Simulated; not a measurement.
SiO2 in space group I4/mmm (No. 139; Si on 8h, O on 8f, O on 8i) under volume change, PBEsol (plane waves, PAW), shape and atoms relaxed at each volume.

```tsv
V (Å³/atom)	E − E(relaxed) (meV/atom)	P (GPa)	gap on the k-mesh (eV)
16.036	65.1	13.85	5.51
16.564	?	?	?
17.093	6.7	4.15	5.54
17.622	0.0	0.00	5.48
18.150	?	?	?
18.679	23.7	-6.90	5.20
19.208	51.2	-9.72	5.00
```

Problem. What belongs in the gaps?

Solution. 
- 16.564, E − E(relaxed) (meV/atom): 27.9
- 16.564, P (GPa): 8.77
- 16.564, gap on the k-mesh (eV): 5.55
- 18.150, E − E(relaxed) (meV/atom): 6.2
- 18.150, P (GPa): -3.67
- 18.150, gap on the k-mesh (eV): 5.36

Problem. What does a third-order Birch–Murnaghan fit give for V₀, B₀ and B′?

Solution. V₀ = 17.62 Å³/atom, B₀ = 129 GPa, B′ = 2.9.

The workflow started from a Materials Project entry (that database holds measured and hypothetical structures alike); the Crystallography Open Database copy checked does not list it. It is not the phase usual at ambient conditions (space group No. 92, 152, 154). Symmetry was held in the PBEsol relaxation. At this level the phase is mechanically unstable.

Potentials: the earlier of the program's two PAW sets. The files were generated under PBE; for other functionals the program regenerates the frozen cores, and for LDA and PBEsol the local potential too.
